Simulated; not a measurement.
## TlPt

Computed with an electronic-structure code (plane waves, PAW, 420 eV cutoff): PBE, scalar-relativistic, no spin polarisation, Γ-centred 6×6×8 mesh, 0.05 eV Gaussian smearing; PAW files: the program's generated set soft_2.

```yaml
crystal:
  lattice:
    - [6.59434, 0.00000, 0.00000]
    - [-3.29717, 5.71086, 0.00000]
    - [0.00000, 0.00000, 3.97559]
  atoms:
    - { symbol: Tl, position: [0.50000, 0.00000, 0.00000] }
    - { symbol: Tl, position: [0.50000, 0.50000, 0.00000] }
    - { symbol: Tl, position: [0.00000, 0.50000, 0.00000] }
    - { symbol: Pt, position: [0.00000, 0.00000, 0.00000] }
    - { symbol: Pt, position: [0.33333, 0.66667, 0.50000] }
    - { symbol: Pt, position: [0.66667, 0.33333, 0.50000] }
```

The chain of runs began from a cell as deposited in COD, expanded in volume.

The run above is the reference. The same cell was run again with other input settings; several of them aren't fit for production, so the rows show the settings' effect and aren't properties of the material.

| keys changed | outcome | ΔE (meV/atom) | P (GPa) | gap on the mesh (eV) | cell moment (μB) | largest force component (eV/Å) | SCF iterations | rough core-seconds | new warnings |
| --- | --- | --- | --- | --- | --- | --- | --- | --- | --- |
| none (reference) | converged | 0.0 | 0.0 | metal | – | 0.000 | – | – | – |
| scf.mixing.preconditioner: "none"; basis.ecutwfc: 420 → "33.1 Ry" | converged | -0.9 | 0.0 | metal | – | 0.000 | 8 | 6 | – |
| kpoints.mp_grid.grid: [6, 6, 8] → [3, 3, 4]; scf.initial_density.chi_scale: 0.0; scf.occupations.method: "gaussian" → "methfessel_paxton"; scf.occupations.width: 0.05 → 0.1 | converged | -5.9 | -0.1 | metal | – | 0.000 | 10 | 2.2 | – |
| hamiltonian.hubbard: {"sites": [{"species": "Pt", "l": "d", "u_eff": 8.0}], "double_counting": "fll"} | converged | – | 2.5 | metal | – | 0.000 | 7 | 6 | filled band counts differ across k points |
| scf.eigensolver.kind: "davidson"; basis.precision: "f64" | converged | 0.0 | 0.0 | metal | – | 0.000 | 7 | 5 | – |
| basis.ecutrho_ratio: 4 → 8; scf.lower_state_search: "light" | converged | 0.0 | 0.0 | metal | – | 0.000 | 7 | 4 | – |

These changes also left energy (to 0.1 meV/atom), pressure, gap, moment and forces as in the reference: scf.lower_state_search: "light"; basis.xc_grid: 3 | accuracy: "low"; basis.xc_grid: 1.

ΔE is the energy with the smearing extrapolated to zero. It is left out where the change alters the Hamiltonian or the spin treatment. The varied runs start from atomic densities (corrected by the program's trained start where that serves), with the default search for lower states unless a row changes it.

Task: What happens with these changes: accuracy: "medium"; kpoints.mp_grid.grid: [6, 6, 8] → [4, 4, 5]; scf.occupations.width: 0.05 → null; scf.occupations.method: "gaussian" → "tetrahedron"?

Result: outcome converged, ΔE (meV/atom) 9.8, P (GPa) 0.0, gap on the mesh (eV) metal, largest force component (eV/Å) 0.000, SCF iterations 9, rough core-seconds 2, new warnings band table not solved further; tetrahedron derivatives may miss energy slope.

Of the reference: For elements this heavy, spin–orbit coupling would shift levels and gaps; it isn't included here.

Hardware for the timed runs behind this: 4 threads of AMD EPYC 9R45 (Zen 5). The hosts were shared with other jobs. The program was a development build.
